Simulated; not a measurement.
A geometry of Cu away from equilibrium: step 19 of the relaxation of a generated cell, Cu placed in the AFLOW prototype A_hP4_194_f (as in C). All values below come from r2SCAN (plane waves to 500 eV, PAW, scalar-relativistic). Γ-centred k-mesh 12×12×6 on the run's cell (coarser than for final values), Fermi–Dirac smearing 0.05 eV.

```xyz
4
Lattice="2.5736 0.0000 0.0000 -1.2868 2.2288 0.0000 0.0000 0.0000 7.8826" Properties=species:S:1:pos:R:3:forces:R:3 pbc="T T T" free_energy=-26523.570 pressure_GPa=17.2
Cu     0.0000     1.4858     0.8959    0.0000    0.0000   -0.0894
Cu     1.2868     0.7429     4.8372    0.0000    0.0000   -0.0894
Cu     1.2868     0.7429     6.9867    0.0000    0.0000    0.0894
Cu     0.0000     1.4858     3.0454    0.0000    0.0000    0.0894
```

Positions in Å, forces in eV/Å, free energy of the cell in eV (comparable only within this code, potentials and settings). Largest force: 0.09 eV/Å, on Cu1, Cu2, Cu3, Cu4 (atoms numbered as listed); the geometry lies 0.20 eV/atom above the end of its relaxation.

No spin polarisation in the result.

The run could not lose the symmetry of its start, so the end can be a saddle point.

The end of the path is a generated cell of Cu: the first start was made by placing the elements on the sites of a structure type, and the end was not matched to a known phase here, so it may be hypothetical. Known forms of Cu include space group No. 225.
